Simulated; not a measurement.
Simulated powder pattern, Cu Kα, λ = 1.54184 Å (kinematic, ideal powder, no thermal factors, no anomalous dispersion; the 30 strongest lines at most, above 1 %, up to 2θ = 90°):

```csv
2θ (°),I/Imax (%)
11.91,6.1
23.95,9.6
24.86,18
27.13,37
30.20,16
35.03,10
36.26,17
38.90,22
39.12,100
44.13,17
49.40,15
49.76,15
55.45,7.9
55.90,3.4
56.41,3.9
57.26,9.2
59.32,4.5
61.52,9.3
62.80,6.5
63.11,6.4
64.90,9.5
68.37,9.2
72.73,9.4
77.41,5.9
80.03,6.0
82.14,3.8
82.94,8.1
84.08,5.9
85.56,10
86.12,10
```

The pattern belongs to a structure relaxed with the unnamed program at the r²SCAN level (PAW).

Q: Pick the material that matches.
A) TiSi2, Cmcm (Si on 4c, Si on 4c, Ti on 4c)
B) ZrSi2, Cmcm (Si on 4c, Si on 4c, Zr on 4c)
C) MgSe, rock salt
D) CuI, zinc blende

A: B, ZrSi2, Cmcm (Si on 4c, Si on 4c, Zr on 4c)

Q: Give the lattice parameters.

A: a = 3.690 Å, b = 14.864 Å, c = 3.665 Å.

Symmetry was held in the r²SCAN relaxation; of distortions, only those at the zone centre were tested. No spin polarisation was allowed.

Potentials: the later of the program's two PAW sets.
